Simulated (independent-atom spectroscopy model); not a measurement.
Simulated: specular X-ray reflectivity by Parratt recursion with Névot-Croce roughness and Henke factors; no beam divergence or background; θ is the grazing angle of incidence, not 2θ. Photon energy 6930.3 eV (λ = 1.7890 Å).

Q: A film of Nb₂O₅ lies on MgO (density 3.58 g/cm³, roughness 0.15 nm). What thickness, density and surface roughness give this curve?

(θ (°), log₁₀ R): (0.090, -0.01), (0.130, -0.02), (0.170, -0.03), (0.210, -0.04), (0.250, -0.05), (0.290, -0.08), (0.330, -0.16), (0.370, -0.67), (0.410, -1.04), (0.450, -1.33), (0.490, -1.76), (0.530, -1.72), (0.570, -1.97), (0.610, -2.35), (0.650, -2.30), (0.690, -2.37), (0.730, -2.73), (0.770, -2.90), (0.810, -2.78), (0.850, -2.94), (0.890, -3.35), (0.930, -3.35), (0.970, -3.23), (1.010, -3.44), (1.050, -3.90), (1.090, -3.78), (1.130, -3.65), (1.170, -3.90), (1.210, -4.45), (1.250, -4.20), (1.290, -4.04), (1.330, -4.33), (1.370, -5.03), (1.410, -4.61), (1.450, -4.42), (1.490, -4.72), (1.530, -5.71), (1.570, -5.03), (1.610, -4.77), (1.650, -5.08), (1.690, -6.57), (1.730, -5.43), (1.770, -5.11), (1.810, -5.38), (1.850, -6.89), (1.890, -5.79), (1.930, -5.42), (1.970, -5.64), (2.010, -6.58), (2.050, -6.07), (2.090, -5.71), (2.130, -5.86), (2.170, -6.45), (2.210, -6.27), (2.250, -5.96), (2.290, -6.06), (2.330, -6.43), (2.370, -6.39), (2.410, -6.17), (2.450, -6.23)

A: The curve was made with thickness 31 nm, density 4.59 g/cm³ and roughness 0.91 nm. In a fit the fringe spacing fixes the thickness, the fringe contrast, and the critical angle where the film's is the higher one, the density, and the decay at high angle the roughness. Three successive clear minima on this grid, from 2.01° to 2.33°, give λ/(2Δsin θ) ≈ 32 nm without a refraction correction.
